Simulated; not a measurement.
**BiF3-type RaPt₃**

Method: PBEsol, scalar-relativistic; no spin polarisation; PAW, 600 eV, 8×8×8 k-mesh, Gaussian smearing of 0.05 eV. The datasets are the program's generated set soft_2.

```cif
data_structure
_symmetry_space_group_name_H-M 'P 1'
_symmetry_Int_Tables_number 1
_cell_length_a 5.1507
_cell_length_b 5.1507
_cell_length_c 5.1507
_cell_angle_alpha 60.000
_cell_angle_beta 60.000
_cell_angle_gamma 60.000
_cell_volume 96.63
loop_
_atom_site_label
_atom_site_type_symbol
_atom_site_fract_x
_atom_site_fract_y
_atom_site_fract_z
_atom_site_occupancy
Ra1 Ra 0.00000 0.00000 0.00000 1
Pt1 Pt 0.50000 0.50000 0.50000 1
Pt2 Pt 0.25000 0.25000 0.25000 1
Pt3 Pt 0.75000 0.75000 0.75000 1
```

The structure was built from a prototype; whether the compound forms in it isn't claimed.

At this volume the pressure is -13.2 GPa, so the search was stopped short, and this level's equilibrium lies at a smaller volume.

Path: Γ–X–U | K–Γ–L–W–X, with Γ = (0.000, 0.000, 0.000), X = (0.500, 0.000, 0.500), U = (0.625, 0.250, 0.625), K = (0.375, 0.375, 0.750), L = (0.500, 0.500, 0.500), W = (0.500, 0.250, 0.750) in reciprocal vectors of the calculation's cell.

Q: Is it a metal or an insulator, and if it has a gap, where are the band edges on this path?

A: A metal: bands cross the Fermi level.

Bands as a text map, energy in eV from the Fermi level (dashes), each leg drawn with the same width:
```
  4.86 |                   *      *   ***   *   *       
  4.57 |*                 *******        * * ****       
  4.29 |  *                 **   *        ***           
  4.00 | *                 *                     *      
  3.71 |                 * **            *        *     
  3.43 | *                *  *                     *    
  3.14 |* *             **    ****                  *   
  2.86 | *     **********        *** ****            ***
  2.57 |  *   *   ****             ********          *  
  2.29 |   * *               *          *  *        *   
  2.00 |   **                               *      *    
  1.71 |    *                            *              
  1.43 |**                  * ***         *  *    *     
  1.14 |  ********           *   *         *     *   ***
  0.86 |          ***      **     *         *** *****   
  0.57 |             *     *                  ****      
  0.29 |      *     *******        *  *********** **    
  0.00 |-------*****----------------**-----------**-****
 -0.29 |       **********                    *     *****
 -0.57 |   ****          ****     *******************   
 -0.86 |************************************************
 -1.14 | * *  ****************   ****              *****
 -1.43 |*** **************   ********     **************
 -1.71 |** ** ************ *******   *   ***************
 -2.00 |  ********************   *************   *******
 -2.29 |*  ***    ********    ***   * ************  *   
 -2.57 | **********************  ***********************
 -2.86 |  *  ************* **     *********       ******
        Γ      X      UK       Γ       L       W       X
```

No spin–orbit coupling, a notable omission for heavy elements.

Cost: the PBEsol single point behind this (4 atoms in its input) took 12 s (wall time) on 4 threads (processor not recorded). The program was a development build.
